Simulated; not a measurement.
SiO₂ in space group P6_222 (No. 180; Si on 3c, O on 6j) under volume change, PBE (plane waves, PAW), shape and atoms relaxed at each volume.

```
V (Å³/atom)  E − E(relaxed) (meV/atom)  P (GPa)  gap on the k-mesh (eV)
-----------  -------------------------  -------  ----------------------
12.747                            52.1    13.83                    5.86
13.167                            22.5     8.78                    5.79
13.588                             5.4     4.22                    5.69
14.008                             0.0     0.01                    5.54
14.428                             5.0    -3.78                    5.37
14.848                            19.5    -7.18                    5.18
15.269                            42.4   -10.22                    4.96
```

Task: What does a third-order Birch–Murnaghan fit give for V₀, B₀ and B′?

Result: V₀ = 14.01 Å³/atom, B₀ = 132 GPa, B′ = 2.3.

Task: How does the gap respond to pressure near equilibrium?

Result: dE_g/d ln V ≈ -5.2 eV, so dE_g/dP = −(dE_g/d ln V)/B₀ ≈ 39 meV/GPa (for the gap sampled on this mesh).

This is β-quartz, the high-temperature form of quartz, computed here for static atoms (no temperature). Symmetry was held at each volume, so the tetrahedra could not tilt towards α-quartz, the stable form at low temperature. B₀ is that of the symmetry-held structure; α-quartz is much softer.

Potentials: the later of the program's two PAW sets.
